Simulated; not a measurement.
Input:

Input:
```yaml
crystal:
  lattice:
    - [-2.115, 2.115, 2.115]
    - [2.115, -2.115, 2.115]
    - [2.115, 2.115, -2.115]
  atoms:
    - { symbol: Na, position: [0.0, 0.0, 0.0] }
kpoints:
  mp_grid: { grid: [11, 11, 11] }
basis: { xc_grid: 2 }
hamiltonian:
  xc: pbesol
  pseudopotentials: { paw: { folder: ./paw }, kind: paw }
scf:
  occupations: { method: gaussian, width: 0.1 }
relax:
  f_tol: 0.02
  max_steps: 150
  cell: {}
output: { eigenvalues: true }
```

Output (shortened):

```
Pseudopotential: Na, paw, valence charge 9
Functional definition: PBEsol
Crystal: 1 atoms, lattice volume = 37.843 Å³
Basis set: ecut = 420 eV, 683 PW (Γ), exchange–correlation on 50×50×50 points (8 copies of the dense FFT grid, shifted against one another)
Bands: 9, of which v1, the nominal top of the filled ones, is band 5 counted from 1 (4 counted from 0)
Symmetry: 48 space group operations
Space group: Im-3m (ITA 229), of the structure as read, at distance tolerance 3.4e-5 Å
k-points: 56 of 1331
SCF iter   1: F=—  HF=-1475.876781 eV  |F-HF|=—  |Δ(HF+E_count)|=         —  Δρ=5.76e-3  dr2=1.61e-2  ethr=3.10e-3  ⟨swp⟩=5.8  Hψ=3237  notcnv=0
preconditioner: auto → none
SCF iter   2: F=—  HF=-1475.871760 eV  |F-HF|=—  |Δ(HF+E_count)|=   5.02e-3  Δρ=1.79e-3  dr2=2.28e-3  ethr=1.79e-4  ⟨swp⟩=2.9  Hψ=1320  notcnv=0  defer=16
SCF iter   3: F=—  HF=-1475.871680 eV  |F-HF|=—  |Δ(HF+E_count)|=   8.04e-5  Δρ=4.43e-4  dr2=1.21e-4  ethr=2.53e-5  ⟨swp⟩=1.0  Hψ=484  notcnv=0  defer=16
SCF iter   4: F=—  HF=-1475.871695 eV  |F-HF|=—  |Δ(HF+E_count)|=   1.50e-5  Δρ=3.67e-5  dr2=1.87e-7  ethr=1.34e-6  ⟨swp⟩=2.0  Hψ=661  notcnv=0  defer=16
SCF iter   5: F=—  HF=-1475.871695 eV  |F-HF|=—  |Δ(HF+E_count)|=   2.47e-7  Δρ=2.94e-6  dr2=2.06e-9  ethr=1.11e-9  ⟨swp⟩=7.2  Hψ=2738  notcnv=0
SCF iter   6: F=-1475.871695 eV  HF=-1475.871695 eV  |F-HF|=3.87e-12  |Δ(HF+E_count)|=  3.12e-11  Δρ=1.80e-7  dr2=6.45e-12  ethr=2.29e-11  ⟨swp⟩=1.5  Hψ=1493  notcnv=0
SCF 1 converged in 6 iterations: F = -1475.871695 eV  dr2 = 6.45e-12
relax step   1: F+E_penalty+E_count = -1475.87169513 eV  Δ(F+E_penalty+E_count) = +0.000e0 eV  max|allowed force component| = 0.000e0 eV/Å  Δτ_max = 0.0000 Å  P = -0.316 GPa  Ω = 37.843 Å³  (6 SCF iters, dr2 threshold 1.00e-7 eV, accepted)
Crystal: 1 atoms, lattice volume = 37.556 Å³
iter 1 solved again at ethr=3.07e-8 eV; its pass at ethr=3.10e-3 eV (dr2=2.76e-6 eV) is discarded
SCF iter   1: F=—  HF=-1475.872218 eV  |F-HF|=—  |Δ(HF+E_count)|=         —  Δρ=3.64e-5  dr2=6.82e-7  ethr=3.07e-8  ⟨swp⟩=3.4  Hψ=4933  notcnv=0
preconditioner: auto → none
SCF iter   2: F=-1475.872217 eV  HF=-1475.872217 eV  |F-HF|=4.05e-8  |Δ(HF+E_count)|=   7.44e-7  Δρ=1.42e-5  dr2=8.70e-8  ethr=1.11e-9  ⟨swp⟩=4.4  Hψ=2617  notcnv=0
SCF 2 converged in 2 iterations: F = -1475.872217 eV  dr2 = 8.70e-8
relax step   2: F+E_penalty+E_count = -1475.87221675 eV  Δ(F+E_penalty+E_count) = -5.216e-4 eV  max|allowed force component| = 0.000e0 eV/Å  Δτ_max = 0.0000 Å  P = -0.264 GPa  Ω = 37.556 Å³  energy of the carried Pulay correction = +2.346e-6 eV  (2 SCF iters, …
Crystal: 1 atoms, lattice volume = 36.162 Å³
iter 1 solved again at ethr=2.15e-7 eV; its pass at ethr=3.10e-3 eV (dr2=1.93e-5 eV) is discarded
SCF iter   1: F=—  HF=-1475.873349 eV  |F-HF|=—  |Δ(HF+E_count)|=         —  Δρ=1.97e-4  dr2=2.03e-5  ethr=2.15e-7  ⟨swp⟩=2.0  Hψ=5116  notcnv=0
preconditioner: auto → none
SCF iter   2: F=—  HF=-1475.873338 eV  |F-HF|=—  |Δ(HF+E_count)|=   1.10e-5  Δρ=8.28e-5  dr2=2.75e-6  ethr=2.15e-7  ⟨swp⟩=2.7  Hψ=733  notcnv=0
SCF iter   3: F=—  HF=-1475.873337 eV  |F-HF|=—  |Δ(HF+E_count)|=   1.12e-6  Δρ=1.86e-5  dr2=1.48e-7  ethr=3.06e-8  ⟨swp⟩=1.0  Hψ=504  notcnv=0
SCF iter   4: F=-1475.873337 eV  HF=-1475.873337 eV  |F-HF|=3.40e-10  |Δ(HF+E_count)|=   4.87e-8  Δρ=9.14e-7  dr2=1.15e-10  ethr=1.11e-9  ⟨swp⟩=4.5  Hψ=1935  notcnv=0
SCF 3 converged in 4 iterations: F = -1475.873337 eV  dr2 = 1.15e-10
relax step   3: F+E_penalty+E_count = -1475.87333711 eV  Δ(F+E_penalty+E_count) = -1.120e-3 eV  max|allowed force component| = 0.000e0 eV/Å  Δτ_max = 0.0000 Å  P = +0.017 GPa  Ω = 36.162 Å³  energy of the carried Pulay correction = +1.400e-5 eV  (4 SCF iters, …
Crystal: 1 atoms, lattice volume = 36.162 Å³
iter 1 solved again at ethr=5.17e-8 eV; its pass at ethr=3.10e-3 eV (dr2=4.65e-6 eV) is discarded
SCF iter   1: F=—  HF=-1475.873323 eV  |F-HF|=—  |Δ(HF+E_count)|=         —  Δρ=1.44e-5  dr2=1.10e-8  ethr=5.17e-8  ⟨swp⟩=3.8  Hψ=4975  notcnv=0
preconditioner: auto → none
SCF iter   2: F=—  HF=-1475.873321 eV  |F-HF|=—  |Δ(HF+E_count)|=   1.56e-6  Δρ=5.89e-6  dr2=1.56e-9  ethr=1.22e-10  ⟨swp⟩=2.0  Hψ=688  notcnv=0
SCF iter   3: F=—  HF=-1475.873321 eV  |F-HF|=—  |Δ(HF+E_count)|=   3.25e-9  Δρ=1.66e-6  dr2=1.23e-10  ethr=1.73e-11  ⟨swp⟩=1.6  Hψ=628  notcnv=0
SCF iter   4: F=-1475.873321 eV  HF=-1475.873321 eV  |F-HF|=0.00e0  |Δ(HF+E_count)|=  3.12e-10  Δρ=1.97e-8  dr2=2.95e-14  ethr=1.00e-12  ⟨swp⟩=3.9  Hψ=2153  notcnv=0
SCF 4 converged in 4 iterations: F = -1475.873321 eV  dr2 = 2.95e-14
relax step   4: F+E_penalty+E_count = -1475.87332141 eV  Δ(F+E_penalty+E_count) = +1.570e-5 eV  max|allowed force component| = 0.000e0 eV/Å  Δτ_max = 0.0000 Å  P = +0.018 GPa  Ω = 36.162 Å³  stress off target by 1.77e-2 GPa  SCF on the basis re-selected at …
basis re-selected at this cell: Δ(F+E_penalty+E_count) = +1.570e-5 eV, ΔP = +0.000 GPa vs the last step
SCF converged after 4 iterations
Stability not checked: this state was not tested for a lower state beside it, because too few of the mixer's solves of this state at the end of the SCF gave a …
Free energy (F): -1475.873321 eV
Harris-Foulkes:  -1475.873321 eV  (|F-HF|=0.00e0)
Internal energy: -1475.871592 eV  (E = F + TS)
E sigma→0 (E₀):  -1475.872457 eV
Entropy (-TS):   -0.001729 eV (-1.729 meV/atom)
Fermi energy:    1.780001 eV
--- Per-component energies (eV) ---
  E_band       = -239.623028
  E_kinetic    = 112.979217
  E_local      = -1590.575302  (includes V_loc(G=0)·N_el)
  E_nonlocal   = 278.653536
  E_hartree    = 551.757828
  E_xc         = -35.681447
  E_vxc        = -46.133295  (∫ρ·V_xc dr)
  E_paw        = -283.662541  (= ΣΔE_a)
  E_vpaw       = -98.062875  (= ΣTr[D̂ρ^β])
  E_aug_tail   = 0.000037  (compensation charges beyond the density's cutoff)
  E_ewald      = -509.397613
  E_core_change = 0.054694  (= ΣΔE_core)
  E_smearing   = -0.001729  (= −TS)
  E_closure    =  0.000000  (closes the sum)
  Σ components = -1475.873321   (vs F -1475.873321, Δ=0.00e0)
  [band-id]    e_kinetic+e_local+e_nonlocal+2·e_hartree+e_vxc+e_vpaw+e_augmentation_tail = -239.623026   (vs E_band -239.623028, Δ=1.91e-6)
--- Forces (eV/Å), atoms counted from 1 ---
  atom   1  Na     0.00000000     0.00000000     0.00000000
  max |Σ_I F_I| component: 0.0 eV/Å
--- Stress (GPa, compression-positive) ---
        0.017670       0.000000       0.000000
        0.000000       0.017670       0.000000
        0.000000       0.000000       0.017670
  P = ⅓ Tr σ = 0.0177 GPa (0.177 kbar)
--- Band table (eV; the first three rows and the last of 56) ---
  k-point 0: bands = ["-50.9477", "-23.0135", "-23.0135", "-23.0135", "-1.5670", "13.6290", "13.6290", "13.6290", "14.6559"]
  k-point 1: bands = ["-50.9476", "-23.0167", "-23.0146", "-23.0135", "-1.4192", "11.9227", "12.8051", "13.1355", "13.6892"]
  k-point 2: bands = ["-50.9471", "-23.0251", "-23.0174", "-23.0135", "-0.9785", "9.5355", "11.7514", "12.3747", "12.6946"]
  k-point 55: bands = ["-50.9437", "-23.0419", "-23.0414", "-23.0414", "5.2842", "6.3797", "6.7903", "6.7903", "7.6019"]
--- Relaxed structure (3 steps of the walk, 3 accepted, 1 SCFs on fresh bases) ---
  F+E_penalty+E_count = -1475.87332141 eV   max|allowed force component| = 0.000e0 eV/Å   (the final SCF, on the basis selected at the relaxed cell)
  cell:  # Å, volume = 36.1618 Å³
    - [-2.0831945814615156, 2.0831945814615156, 2.0831945814615156]
    - [2.0831945814615156, -2.0831945814615156, 2.0831945814615156]
    - [2.0831945814615156, 2.0831945814615156, -2.0831945814615156]
  atoms:
    - { symbol: Na, position: [0.0, 0.0, 0.0] }
```

Cost: very roughly 8 core-seconds on shared cores.

The PBEsol relaxation kept the symmetry of its start.

Potentials: the earlier of the program's two PAW sets. The files were generated under PBE; for other functionals the program regenerates the frozen cores, and for LDA and PBEsol the local potential too.

The program is a plane-wave DFT code.
